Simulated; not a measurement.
ZnSnP$_{2}$ (chalcopyrite)

```
CELL_PARAMETERS angstrom
     -2.85117     2.85117     5.71777
      2.85117    -2.85117     5.71777
      2.85117     2.85117    -5.71777
ATOMIC_POSITIONS crystal
  Zn 0.75000 0.25000 0.50000
  Zn 0.00000 0.00000 0.00000
  Sn 0.25000 0.75000 0.50000
  Sn 0.50000 0.50000 0.00000
  P  0.10277 0.12500 0.47777
  P  0.64723 0.62500 0.52223
  P  0.37500 0.89723 0.02223
  P  0.87500 0.35277 0.97777
```

E(V) scan at fixed shape, V₀ the volume above. The atoms relax within the cell's symmetry.

The numbers are results of PBE (plane waves to 420 eV, PAW, scalar-relativistic), not measurements. k mesh 8×8×8 (Γ-centred), Fermi-Dirac smearing 0.05 eV. Energies are smeared free energies. Compression counts positive. Relaxed ZnSnP2 has the space group of a phase filed in the COD or a table of measured cells, and wasn't matched to it further. ZnSnP2 was relaxed with its symmetry unable to fall. ΔE is measured from the relaxed starting cell.

### Question
Estimate the ΔE (eV/atom) and P (GPa) for V/V₀ = 0.900, 0.983, 1.050, 1.067, 1.083.

### Answer
```tsv
V/V₀	ΔE (eV/atom)	P (GPa)
0.900	0.0572	8.70
0.983	0.0014	1.14
1.050	0.0107	-2.83
1.067	0.0185	-3.61
1.083	0.0281	-4.31
```

(Under strain, the slope of the energy per volume gives the stress and its curvature an elastic modulus.)
